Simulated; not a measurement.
BeSnN2 in space group Pna2_1 (No. 33; Sn on 4a, Be on 4a, N on 4a, N on 4a) under volume change, plane-wave PAW PBE, shape and atoms relaxed at each volume.

```csv
V (Å³/atom),E − E(relaxed) (meV/atom),P (GPa),gap on the k-mesh (eV)
10.167,[?],[?],[?]
10.502,21.6,10.87,1.44
10.837,5.1,5.02,1.37
11.173,0.0,0.00,1.29
11.508,[?],[?],[?]
11.843,17.6,-8.02,1.14
```

What belongs in the gaps?


- 11.508, E − E(relaxed) (meV/atom): 4.6
- 11.508, P (GPa): -4.31
- 11.508, gap on the k-mesh (eV): 1.21
- 10.167, E − E(relaxed) (meV/atom): 51.2
- 10.167, P (GPa): 17.66
- 10.167, gap on the k-mesh (eV): 1.51

What does a third-order Birch–Murnaghan fit give for V₀, B₀ and B′?

V₀ = 11.17 Å³/atom, B₀ = 155 GPa, B′ = 4.0.

How does the gap respond to pressure near equilibrium?

dE_g/d ln V ≈ -2.5 eV, so dE_g/dP = −(dE_g/d ln V)/B₀ ≈ 16 meV/GPa (for the gap sampled on this mesh).

The start of the workflow was typed in or built on a structure type; neither database checked (COD, Materials Project) lists it. Whether it is the stable phase at ambient conditions was not checked. Symmetry was held in the PBE relaxation; its stability against distortions is not shown here. Spin–orbit coupling is left out wherever it is not named.

Potentials: the earlier of the program's two PAW sets.
